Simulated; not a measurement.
Relaxed YOF (space group R-3m):

```xyz
12
Lattice="3.7377 2.1579 12.3823 0.0000 2.1579 12.3823 1.8688 -1.0790 12.3823" Properties=species:S:1:pos:R:3 pbc="T T T"
Y      3.7377     2.1579    26.1601
Y      1.8688     1.0790    19.9689
Y      3.7377     2.1579    17.1780
Y      1.8688     1.0790    10.9868
O      3.7377     2.1579    23.9201
O      1.8688     1.0790    17.7290
O      3.7377     2.1579    19.4179
O      1.8688     1.0790    13.2268
F      3.7377     2.1579    14.8046
F      1.8688     1.0790     8.6134
F      3.7377     2.1579    28.5335
F      1.8688     1.0790    22.3423
```

The atoms are displaced by Q × the pattern below (from a DFPT mode at T = (0.5, 0.5, 0.5), largest move 1; Q in Å), at fixed cell. (q is in reciprocal vectors of the primitive cell; the cell shown is doubled to hold the pattern.)

```csv
atom,x,y,z
Y1,0.000,0.000,0.927
Y2,0.000,0.000,-0.927
Y3,0.000,0.000,-0.927
Y4,0.000,0.000,0.927
O5,0.000,0.000,1.000
O6,0.000,0.000,-1.000
O7,0.000,0.000,-1.000
O8,0.000,0.000,1.000
F9,0.000,0.000,0.348
F10,0.000,0.000,-0.348
F11,0.000,0.000,-0.348
F12,0.000,0.000,0.348
```

Method: LDA (plane waves to 420 eV, PAW, scalar-relativistic). k mesh 10×10×10 (Γ-centred), Fermi-Dirac smearing 0.05 eV. E stands for the smeared free energy. YOF is run without spin polarisation. YOF was relaxed with its symmetry unable to fall. The zero of ΔE is the undisplaced structure.

| Q (Å) | ΔE (meV/cell) |
|---|---|
| -0.1000 | 154.0 |
| -0.0833 | 106.1 |
| -0.0667 | withheld |
| -0.0500 | 37.8 |
| -0.0333 | 16.7 |
| -0.0167 | 4.2 |
| 0.0000 | 0.0 |
| 0.0167 | 4.2 |
| 0.0333 | 16.7 |
| 0.0500 | 37.8 |
| 0.0667 | withheld |
| 0.0833 | 106.1 |
| 0.1000 | 154.0 |

**Question.** Fit an even polynomial form (powers 2, 4) to the given rows and predict ΔE at Q = -0.0667.

**Answer.** Least squares on the 11 given rows: ΔE = (15030)·Q² + (36780)·Q⁴, in meV/cell with Q in Å; root-mean-square residual 0.02 meV/cell. At -0.0667 the fit gives 67.6 meV/cell; the calculation gives 67.5 meV/cell, so the interpolation is off by 0.1 (+0.1 %). The quadratic term alone would give 66.9 meV/cell.

(A displaced cell: forces are minus the slopes of the energy, force constants its curvatures, and phonons follow from these.)
